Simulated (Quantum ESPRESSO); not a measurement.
ZrZnF₆, space group Fm-3m (No. 225):

```yaml
crystal:
  lattice:
    - [0.00000, 4.02890, 4.02890]
    - [4.02890, 0.00000, 4.02890]
    - [4.02890, 4.02890, 0.00000]
  atoms:
    - { symbol: Zr, position: [0.00000, 0.00000, 0.00000] }
    - { symbol: Zn, position: [0.50000, 0.50000, 0.50000] }
    - { symbol: F, position: [0.75014, 0.24986, 0.24986] }
    - { symbol: F, position: [0.24986, 0.75014, 0.75014] }
    - { symbol: F, position: [0.24986, 0.75014, 0.24986] }
    - { symbol: F, position: [0.75014, 0.24986, 0.75014] }
    - { symbol: F, position: [0.24986, 0.24986, 0.75014] }
    - { symbol: F, position: [0.75014, 0.75014, 0.24986] }
```
The geometry is a computed Materials Project entry, not a measured one. It is ZrZnF6 in Fm-3m; whether this form has been observed was not checked. Stability against distortions was not tested. Forces on the atoms reach 0.13 eV/Å at this level. The run has no spin polarisation.

| site | Wyckoff letter | site symmetry |
|---|---|---|
| Zr | a | m-3m |
| Zn | b | m-3m |
| F | e | 4mm |

Cores are frozen. Against all-electron runs on small test molecules, this scheme's |Vzz| missed by −6 to +4 % (−29 % in KF) on F.

Where does symmetry force the field gradient to vanish or to be axial, and what does a PBE PAW density (pw.x of a modified build of Quantum ESPRESSO, JTH datasets) with the all-electron reconstruction of Petrilli and co-workers give?


| site | by symmetry | Vzz (a.u.) | η_Q |
|---|---|---|---|
| Zr | vanishes (cubic site) | 0 | – |
| Zn | vanishes (cubic site) | 0 | – |
| F | axial, η = 0 (an axis of order 3 or more) | 0.825 | 0.00 |
